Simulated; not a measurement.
A plane-wave DFT run (scalar-relativistic PAW potentials unless the input names others): input and command.

```yaml
crystal:
  lattice:
    - [0.0, 5.8162000794, 5.8162000794]
    - [5.8162000794, 0.0, 5.8162000794]
    - [5.8162000794, 5.8162000794, 0.0]
  atoms:
    - { symbol: Cs, position: [0.75, 0.75, 0.75] }
    - { symbol: Cs, position: [0.25, 0.25, 0.25] }
    - { symbol: Rb, position: [0.5, 0.5, 0.5] }
    - { symbol: Al, position: [0.0, 0.0, 0.0] }
    - { symbol: Br, position: [0.7823251627, 0.2176748373, 0.2176748373] }
    - { symbol: Br, position: [0.2176748373, 0.2176748373, 0.7823251627] }
    - { symbol: Br, position: [0.2176748373, 0.7823251627, 0.7823251627] }
    - { symbol: Br, position: [0.2176748373, 0.7823251627, 0.2176748373] }
    - { symbol: Br, position: [0.7823251627, 0.2176748373, 0.7823251627] }
    - { symbol: Br, position: [0.7823251627, 0.7823251627, 0.2176748373] }
basis:
  ecutwfc: 420
kpoints:
  mp_grid: { grid: [4, 4, 4] }
hamiltonian:
  xc: pbe
scf:
  occupations: { method: gaussian, width: 0.02 }
  max_iter: 75
output:
  forces: true
  eigenvalues: true
  stress: true
accuracy: 2.5
```

```bash
dft run input.yaml --threads 2 --pin off --max-ram 5120MiB --backend cpu --events-out ev --progress --plain --runs-dir out
```

Will this input run?

The program refuses it, because of a value of the wrong type (accuracy: not typed → 2.5). Without that key it is accepted.

Abridged log:
```
Error: YAML parse error: error: line 30 column 1: unknown variant `2.5`, expected one of low, medium, high
  --> <input>:30:1
   |
28 |   eigenvalues: true
29 |   stress: true
30 | accuracy: 2.5
   | ^ unknown variant `2.5`, expected one of low, medium, high
```